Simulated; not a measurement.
## Convex hull of B–Sb–As

These are results of an electronic-structure code, DFT PBE, scalar-relativistic, plane waves, PAW, not measurements. Settings: cutoff 420 eV, Γ-centred meshes spaced at most about 0.3 Å⁻¹, and about 0.25 Å⁻¹ or finer for metals (2π included), Gaussian smearing. No spin polarisation.

Formation energies are uncorrected and refer to the elements' standard structures at the same level.

Temperature and zero-point effects are left out. For metals, differences of a few meV/atom aren't resolved. No dispersion correction is applied, so the spacing and binding between layers, chains or molecules are poorly described (B2As3 P-3m1, B3As5 P3m1, BAs3 P6_3/mmc). These runs have no spin–orbit coupling, which can matter for Sb. Kohn–Sham gaps at this level usually fall short of measured ones. The zero gap of SbAs R3m may come from the functional, which often closes small gaps. In B2As C2/m, Sb2As R3m, B3As2 P-3m1, B2As3 P-3m1, Sb2As3 R-3m an odd number of electrons in the primitive cell allows no gap without spin; a larger cell or a magnetic state could open one. The reference form of As is held partly by dispersion forces, which this level lacks.

Database cells and invented structures were relaxed alike (other known phases may be missing); the table has the lowest at each composition. Materials Project cells can be hypothetical. The lowest database cells of Sb (-0.002) and As (-0.001) lie slightly below the reference, and the hull starts from those values.

| phase | lowest structure | reached from | V (Å³/atom) | ΔE_f (eV/atom) | above hull (eV/atom) | gap on mesh (eV) |
| --- | --- | --- | --- | --- | --- | --- |
| B6As | R-3m (No. 166) | a Materials Project cell | 9.3 | -0.174 | 0.000 | 2.65 |
| B3As | Cm (No. 8) | random cell without symmetry | 11.5 | 0.476 | 0.628 | 0.00 |
| Sb3As | P-6m2 (No. 187) | MgPb3 type (P-6m2) | 27.7 | 0.185 | 0.191 | 0.00 |
| B5As2 | Fd-3m (No. 227) | 4-, 6-connected net, elements by coordination | 11.2 | 0.965 | 1.110 | 0.00 |
| B2As | C2/m (No. 12) | 5-, 6-connected net, elements by coordination | 12.0 | 0.499 | 0.635 | 0.00 |
| Sb2As | R3m (No. 160) | 3R molybdenite type (R3m) | 26.8 | 0.174 | 0.181 | 0.00 |
| B3As2 | P-3m1 (No. 164) | Ga3Ni2 type (P-3m1) | 11.9 | 0.617 | 0.739 | 0.00 |
| Sb3As2 | R-3c (No. 167) | anti-corundum type (R-3c) | 31.0 | 0.292 | 0.300 | 0.00 |
| BAs | F-43m (No. 216) | a cell as deposited in COD | 13.9 | -0.027 | 0.074 | 1.20 |
| SbAs | R3m (No. 160) | a Materials Project cell | 26.8 | -0.010 | 0.000 | 0.00 |
| B2As3 | P-3m1 (No. 164) | A-type sesquioxide type (P-3m1) | 15.2 | 0.537 | 0.619 | 0.00 |
| Sb2As3 | R-3m (No. 166) | tetradymite type (R-3m) | 24.0 | 0.084 | 0.092 | 0.00 |
| B3As5 | P3m1 (No. 156) | a cell proposed by chemical analogy | 16.0 | 0.140 | 0.217 | 0.00 |
| BAs2 | Cccm (No. 66) | random cell with space group Cccm | 19.1 | 0.262 | 0.331 | 0.00 |
| SbAs2 | P6_3/mmc (No. 194) | MgGa2 type (P6_3/mmc) | 23.5 | 0.147 | 0.154 | 0.00 |
| BAs3 | P6_3/mmc (No. 194) | anti-Na3As type (P6_3/mmc) | 27.9 | 0.205 | 0.257 | 0.50 |
| SbAs3 | Fm-3m (No. 225) | BiF3 (D0_3) type (Fm-3m) | 21.1 | 0.400 | 0.406 | 0.00 |
| BAs5 | P6/mmm (No. 191) | GdRh5 type (P6/mmm) | 20.4 | 1.120 | 1.155 | 0.00 |
| BSb2As3 | P6/mmm (No. 191) | Ce2NiGe3 type (P6/mmm) | 22.3 | 0.535 | 0.575 | 0.00 |

On the hull of the phases computed: B6As, SbAs. The deepest is B6As at -0.174 eV/atom. Within 10 meV/atom of the hull, too near to call: SbAs.

BAs in this cell would release 74 meV/atom by parting into 41.7 % As + 58.3 % B6As (shares of atoms). Sb2As3 in this cell would release 92 meV/atom by parting into 20.0 % As + 80.0 % SbAs (shares of atoms). SbAs2 in this cell would release 154 meV/atom by parting into 33.3 % As + 66.7 % SbAs (shares of atoms). Some types were kept out of the candidates beforehand, so the set may lack a known form.
